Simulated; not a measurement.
In LDA (plane waves, PAW), Zr in the hexagonal phase (P6/mmm; Zr on 1b, Zr on 2c) relaxes to a = 4.921 Å, c = 3.083 Å.

Electronic character: metallic (no gap).

This is a known high-pressure phase of the composition, computed here at zero pressure and temperature. The cell was relaxed with LDA under the symmetry of its start; whether a distortion lowers the energy is not shown. No spin polarisation was allowed. Axis ratios of metals converge slowly with the k-mesh, so a and c are less sure than the volume. Spin–orbit coupling is left out wherever it is not named.

Potentials: the later of the program's two PAW sets.
